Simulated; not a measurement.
Ge2Sb2Te5:
```
CELL_PARAMETERS angstrom
      4.28801     0.00000     0.00000
     -2.14401     3.71353     0.00000
      0.00000     0.00000    55.00000
ATOMIC_POSITIONS crystal
  Ge 0.66667 0.33333 0.46843
  Sb 0.00000 0.00000 0.40054
  Te 0.00000 0.00000 0.50000
  Te 0.33333 0.66667 0.43761
  Te 0.66667 0.33333 0.36957
  Ge 0.33333 0.66667 0.53157
  Sb 0.00000 0.00000 0.59946
  Te 0.66667 0.33333 0.56239
  Te 0.33333 0.66667 0.63043
```
Free-standing layer in the xy plane with vacuum along z and no interaction between images.

Relaxed with PBE. Special points in fractions of this cell's reciprocal vectors: Γ (0.000, 0.000, 0.000); M (0.500, 0.000, 0.000); K (0.333, 0.333, 0.000).

Problem. List the band energies nearest the valence-band maximum at these points for the unnamed program at the PBE level (PAW).

Solution. In eV from the valence-band maximum; about four levels below and three above (degenerate sets whole), none deeper than 8.9 eV; points with the same levels are listed once.

| k | below | above |
|---|---|---|
| Γ | -0.84 -0.84 -0.69 -0.45 -0.17 | 0.80 0.87 0.87 |
| M | -1.31 -1.12 -0.94 -0.45 | 0.97 1.30 1.43 |
| K | -1.50 -0.60 -0.60 -0.47 | 1.51 1.51 1.86 |

Space group P-3m1. The layer was cut from a bulk crystal (Materials Project mp-1224375); whether it exists free-standing was not checked. Symmetry was held in the PBE relaxation; its stability against distortions is not shown here. Scalar-relativistic: spin–orbit coupling is off unless named, which matters more the heavier the elements.

Potentials: the later of the program's two PAW sets.
